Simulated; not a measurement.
```cif
data_Zn8
_chemical_formula_sum 'Zn8'
_space_group_name_H-M_alt 'Fd-3m :1'
_space_group_IT_number 227
_space_group_name_Hall 'F 4d 2 3 -1d'
_cell_length_a 5.65296
_cell_length_b 5.65296
_cell_length_c 5.65296
_cell_angle_alpha 90.000
_cell_angle_beta 90.000
_cell_angle_gamma 90.000
loop_
_atom_site_label
_atom_site_type_symbol
_atom_site_symmetry_multiplicity
_atom_site_Wyckoff_symbol
_atom_site_fract_x
_atom_site_fract_y
_atom_site_fract_z
_atom_site_occupancy
Zn1 Zn 8 a 0.00000 0.00000 0.00000 1
```

**Question.** How many optical modes are there at Γ, of which symmetry, and which show in IR and Raman spectra?

**Answer.** Point group m-3m, 2 atoms in the primitive cell, 6 modes. Γ = T2g + T1u. Acoustic: T1u. IR active: none. Raman active: T2g. Silent: none. (Labels as in phonopy's character tables, standard setting.)

The structure was relaxed: PBEsol, not spin-polarised, no dispersion term. These elements were put into this structure type; it need not be a real phase. (spglib and pymatgen; tolerance 0.01 Å.)
